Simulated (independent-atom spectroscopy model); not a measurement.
X-ray fluorescence of Na₂Mn₂Se₃

Material: Na₂Mn₂Se₃, density 3.752 g/cm³ (from a DFT-relaxed cell). Calculated with the Sherman equation for a thick sample under monochromatic light: primary fluorescence only, ideal detector. Only a fixed set of main lines is modelled (Kα, Kβ; from Sc Lℓ, Lη, Lα, Lβ1-4,6,15, Lγ1-3; from Gd Mα and Mβ, which are rough), and Siegbahn partners within 80 eV are merged at their weighted mean. Lines under 1 keV or 0.3 % are left out.

Conditions: 15 keV photons, incidence 45°, take-off 45° from the surface.

| energy (keV) | assignment | relative intensity | depth (μm) |
| --- | --- | --- | --- |
| 5.895 | Mn Kα1,2 | 7.4 | 8.6 |
| 6.490 | Mn Kβ1,3 | 1.2 | 10 |
| 11.208 | Se Kα1,2 | 100.0 | 15 |
| 12.494 | Se Kβ1,3 | 16.7 | 16 |
| 12.652 | Se Kβ2 | 0.93 | 17 |

The depth is the 1/e sampling depth of each line in this geometry.

No peak is listed for Na: its lines are not excited, lie outside the range or fall under the cut.
